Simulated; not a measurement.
A starting guess for YAs:

```xyz
2
Lattice="0.0000 2.9050 2.9050 2.9050 0.0000 2.9050 2.9050 2.9050 0.0000" Properties=species:S:1:pos:R:3 pbc="T T T"
Y      2.9050     2.9050     2.9050
As     0.0000     0.0000     0.0000
```

**Question.** What pressure does PBEsol (plane waves, PAW) find here?

**Answer.** -2.5 GPa.

**Question.** Cell and atoms are relaxed under the start's symmetry. What changes?

**Answer.** The volume shrinks by 3.1 % and the energy changes by -6 meV/atom; space group Fm-3m. Structure at the end of this first relaxation, on a coarse k-mesh:
```xyz
2
Lattice="0.0000 2.8748 2.8748 2.8748 0.0000 2.8748 2.8748 2.8748 0.0000" Properties=species:S:1:pos:R:3 pbc="T T T"
Y      2.8748     2.8748     2.8748
As     0.0000     0.0000     0.0000
```

The workflow started from an entry of the Crystallography Open Database (COD). Its standing as an ambient phase is unchecked. The cell was relaxed with PBEsol under the symmetry of its start; whether a distortion lowers the energy is not shown. No spin polarisation was allowed.

Potentials: the later of the program's two PAW sets.
